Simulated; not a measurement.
MnGe₂N₄:
```xyz
7
Lattice="3.0127 0.0000 0.0000 -1.5064 2.6091 0.0000 0.0000 0.0000 40.0000" Properties=species:S:1:pos:R:3 pbc="T T F"
N      0.0000     1.7394    16.5567
Ge     1.5064     0.8697    17.1503
N      1.5064     0.8697    19.0050
Mn     0.0000     0.0000    20.0000
N      0.0000     1.7394    20.9950
Ge     0.0000     1.7394    22.8497
N      1.5064     0.8697    23.4433
```
The run is spin-polarised; directions of the spins, atom by atom: 0 0 0 ↑ 0 0 0.
The layer is periodic in x and y and isolated along z.

Relaxed with r²SCAN+D4. Independent particles, no excitons; A = (ω/c) L ε₂ for a thin sheet at normal incidence, 0.1 eV broadening.

Task: Tabulate the absorbance from DFT-r²SCAN+D4 with PAW potentials.

Result: 

```
E (eV)  A xx (%)
------  --------
0.2          0.0
0.4          0.0
0.6          0.0
0.8          0.0
1.0          0.0
1.2          0.0
1.4          0.0
1.6          0.2
1.8          1.7
2.0          1.8
2.2          3.2
2.4          6.2
2.6          7.0
2.8          8.4
3.0         14.1
3.2         17.3
3.4         12.3
3.6          9.2
3.8         10.9
4.0         15.1
4.2         14.1
4.4         16.8
4.6         12.6
4.8         12.2
5.0         16.0
5.2         14.5
5.4         19.3
5.6         19.0
5.8         16.3
6.0         16.7
6.2         16.5
6.4         11.4
6.6         10.8
6.8         10.3
7.0         10.6
7.2         11.8
7.4         13.3
7.6         13.1
7.8         14.2
8.0         16.6
```

Space group P-3m1 (MA2Z4 (octahedral core, outer Z over the far inner Z)-type). The layer was typed in or built on a layer type; whether it exists free-standing was not checked. Symmetry was held in the r²SCAN+D4 relaxation; whether a distortion lowers the energy is not shown. The final state is ferromagnetic, chosen from 2 collinear starts compared on coarse meshes (ties went to the first, and starts can fall back to one state), not a proven ground state. Other orbital occupations within this spin state were not tried. No Hubbard U is applied.

Potentials: the later of the program's two PAW sets.
